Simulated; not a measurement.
A geometry of ScF₃ away from equilibrium: step 24 of the relaxation of a relaxed ScF3 cell, doubled along one cell vector, shaken by Gaussian noise of σ = 0.08 Å a coordinate. The numbers are results of PBEsol (plane waves to 420 eV, PAW, scalar-relativistic), not measurements. Γ-centred k-mesh 7×7×4 on the run's cell (coarser than for final values), Fermi–Dirac smearing 0.05 eV.

```
CELL_PARAMETERS angstrom
      3.41420     0.00000     0.00017
      0.00000     3.71821     0.00008
      0.00034     0.00017     7.18050
ATOMIC_POSITIONS crystal
  F  0.74189 0.33152 0.02294
  F  0.24175 0.58575 0.41229
  F  0.24189 0.80431 0.07732
  F  0.74164 0.30424 0.66956
  F  0.74179 0.08576 0.33459
  F  0.24165 0.83142 0.72395
  Sc 0.24186 0.29964 0.16383
  Sc 0.74168 0.79959 0.58306
```

Q: Which atoms carry the largest force, and which way does it point?

A: 0.01 eV/Å, on F1, F6 (atoms numbered as listed); on F1 its components are (0.00, 0.00, -0.01).

Q: What is the pressure?

A: +7.7 GPa, compression positive.

Q: How much energy per atom can still be gained by relaxing?

A: 0.03 eV/atom; the path ends in Pmn2₁ (No. 31).

No spin polarisation in the result. Without a van der Waals term the distances between weakly bound units are poorly fixed.

The end of the path is a generated cell of ScF3: the first start was made by placing the elements on the sites of a structure type, and the end was not matched to a known phase here, so it may be hypothetical.
